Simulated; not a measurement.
Total density of states per atom from DFT-PBE with PAW potentials, in 0.25 eV bins, energy from the valence-band maximum:

```
E (eV) | states/eV/atom
    -7.85 | #### 0.09
    -7.60 | ###### 0.13
    -7.35 | ######## 0.17
    -7.10 | ############ 0.25
    -6.85 | ################## 0.38
    -6.60 | ############################ 0.59
    -6.35 | ############################## 0.63
    -6.10 | ################### 0.39
    -5.85 | ########## 0.21
    -5.60 | ######### 0.18
    -5.35 | ############ 0.26
    -5.10 | ############# 0.28
    -4.85 | ############## 0.29
    -4.60 | ############## 0.29
    -4.35 | ############## 0.30
    -4.10 | ############## 0.30
    -3.85 | ############## 0.30
    -3.60 | ################ 0.34
    -3.35 | ################## 0.37
    -3.10 | #################### 0.42
    -2.85 | ######################### 0.52
    -2.60 | ############################# 0.61
    -2.35 | ############################# 0.61
    -2.10 | ############################ 0.60
    -1.85 | ############################# 0.61
    -1.60 | ############################# 0.61
    -1.35 | ############################## 0.63
    -1.10 | ############################# 0.61
    -0.85 | ################### 0.41
    -0.60 | ############## 0.30
    -0.35 | ########## 0.21
    -0.10 | #### 0.09
     0.15 |  0.00
     0.40 |  0.00
     0.65 |  0.00
     0.90 |  0.00
     1.15 |  0.00
     1.40 |  0.00
     1.65 |  0.00
     1.90 |  0.00
     2.15 |  0.00
     2.40 |  0.00
     2.65 |  0.00
     2.90 |  0.00
     3.15 |  0.00
     3.40 |  0.00
     3.65 |  0.00
     3.90 |  0.00
     4.15 |  0.00
     4.40 |  0.00
     4.65 | # 0.02
     4.90 | ## 0.04
     5.15 | ### 0.06
     5.40 | #### 0.09
     5.65 | ###### 0.13
     5.90 | ######## 0.16
     6.15 | ########## 0.22
     6.40 | ############## 0.29
     6.65 | ################## 0.37
     6.90 | ####################### 0.48
     7.15 | ############################ 0.59
     7.40 | ############################## 0.62
     7.65 | ############################## 0.63
     7.90 | ######################### 0.53
     8.15 | ############### 0.31
     8.40 | ########### 0.24
     8.65 | ######### 0.20
     8.90 | ############## 0.30
     9.15 | ######################## 0.51
```

Which of these materials gives this?
(A) Ge3N4, P6_3/m (Ge on 6h, N on 2c, N on 6h)
(B) Si3N4, Fd-3m (Si on 16c, Si on 8b, N on 32e)
(C) AlN, rock salt
(D) SiC, rock salt

C, AlN, rock salt. Top 1 eV of the valence band: N 2p 94 %. Bottom 1 eV of the conduction band: Al 3s 75 %, N 2s 8 %, Al 3p 7 %, outside the projected shells 7 %. Projections are on Löwdin-orthogonalised atomic valence shells; empty p or d shells of many metals are not among them.

Space group Fm-3m (rock salt). This is a known high-pressure phase of the composition, computed here at zero pressure and temperature. The PBE relaxation kept the symmetry of its start; whether a distortion lowers the energy is not shown.

Potentials: the earlier of the program's two PAW sets.
